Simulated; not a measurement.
**Two runs on TlAu**

The cell is built from the L10 type as a first guess.

First run: DFT, PBEsol, PAW with the program's default frozen-core files, scalar-relativistic.

Command: `dft run input.yaml --threads 1 --pin off --max-ram 2048MiB --backend cpu --events-out ev --progress --plain --runs-dir out` The run took 100 s on 1 thread of Intel(R) Xeon(R) Processor @ 2.50GHz (Skylake/Cascade Lake), on a shared host, peak memory 0.41 GiB.

```yaml
crystal:
  lattice:
    - [3.2595077147, 0.0, 0.0]
    - [0.0, 3.2595077147, 0.0]
    - [0.0, 0.0, 4.432930492]
  atoms:
    - { symbol: Au, position: [0.0, 0.0, 0.0] }
    - { symbol: Tl, position: [0.5, 0.5, 0.5] }
kpoints:
  mp_grid: { grid: [10, 10, 8] }
scf:
  occupations: { method: fermi_dirac, width: 0.05 }
hamiltonian:
  xc: pbesol
  pseudopotentials: { kind: paw }
output:
  forces: true
  stress: true
relax:
  f_tol: 0.005
  max_steps: 80
  cell: {}
```

Result: converged; relaxed volume 22.031 Å³/atom; 46 SCF iterations in all.

No spin–orbit coupling, which matters for the heavy atoms here.

The input is then changed:

```diff
@@ -8,7 +8,8 @@
     - { symbol: Tl, position: [0.5, 0.5, 0.5] }
 kpoints:
-  mp_grid: { grid: [10, 10, 8] }
+  mp_grid: { grid: [3, 3, 3] }
 scf:
   occupations: { method: fermi_dirac, width: 0.05 }
+  algorithm: density_mixing
 hamiltonian:
   xc: pbesol
```

(1) What does the second run give?

Answers

(1) It converged; energy at zero smearing +126.1 meV/atom from the first run; relaxed volume 21.369 Å³/atom; 36 SCF iterations in all.
